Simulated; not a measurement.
## MgCu (Fd-3m)

These are results of DFT PBE, scalar-relativistic, plane waves, PAW, not measurements.

Cutoff 420 eV; k points 12×12×12 on the computed 4-atom cell (Γ-centred); Gaussian smearing, width 0.10 eV; no spin polarisation.

The structure is relaxed at this level of theory with its symmetry kept, and needn't be the ground state of this composition.

```cif
data_structure
_symmetry_space_group_name_H-M 'P 1'
_symmetry_Int_Tables_number 1
_cell_length_a 4.4461
_cell_length_b 4.4461
_cell_length_c 4.4461
_cell_angle_alpha 60.000
_cell_angle_beta 60.000
_cell_angle_gamma 60.000
_cell_volume 62.15
loop_
_atom_site_label
_atom_site_type_symbol
_atom_site_fract_x
_atom_site_fract_y
_atom_site_fract_z
_atom_site_occupancy
Mg1 Mg 0.50000 0.50000 0.50000 1
Mg2 Mg 0.75000 0.75000 0.75000 1
Cu1 Cu 0.00000 0.00000 0.00000 1
Cu2 Cu 0.25000 0.25000 0.25000 1
```

| Quantity | Value |
| --- | --- |
| Space group | Fd-3m (No. 227) |
| Volume per atom | 15.54 Å³ |
| Formation energy from the elements' standard states (uncorrected) | +0.002 eV/atom |
| Kohn–Sham band gap | none (metal) |
| Density of states at the Fermi level | 1.3 states/eV per cell |
| Bader charge by site (e) | Mg (2 in the cell) 1.38, Cu (2 in the cell) -1.38 |

The cell was found from a structure generator's guess, not taken from experiment.

Wall times with 4 atoms in the input, where recorded: PBE cell relaxation, 39 s; PBE single point, 45 s. They ran on one thread of Arm Neoverse V1. Launch command: `dft run input.yaml --threads 1 --pin off --max-ram 2048MiB --backend cpu --events-out ev --progress --plain --runs-dir out`. The times give a sense of scale, and aren't a controlled comparison. The hosts were shared, so the times are rough. The program was a development build.
